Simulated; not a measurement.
Relaxed candidate structures of MgTe:

A. Fm-3m (No. 225), cF8, rock salt type; a = b = c = 5.905 Å, α = β = γ = 90.00°; Mg 4b (0.500, 0.500, 0.500); Te 4a (0.000, 0.000, 0.000)

B. F-43m (No. 216), cF8, zinc blende type; a = b = c = 6.4392 Å, α = β = γ = 90.00°; Te 4c (0.250, 0.250, 0.250); Mg 4a (0.000, 0.000, 0.000)

**Question.** Rank these by energy per atom (lowest first), as PBEsol (plane waves to 420 eV, PAW, scalar-relativistic) gives it.

**Answer.** A (reference, the lowest of the structures calculated here), B (+4 meV/atom)

**Question.** Give each candidate's band gap.

**Answer.** No candidate is metallic. A: 0.45 eV (no spin-orbit coupling); B: 2.35 eV (no spin-orbit coupling).

Each run could gain symmetry but not lose that of its start, so entries can be saddle points. From databases, or of a type measured for this composition: F-43m, cF8, zinc blende type; the others are generated cells (placed on structure types, drawn at random, substituted or restacked) that were not matched to a known phase here. Static energies at zero pressure. No spin polarisation in the result. Spin-orbit coupling is missing; with elements this heavy it can move band edges by tenths of an eV or more.
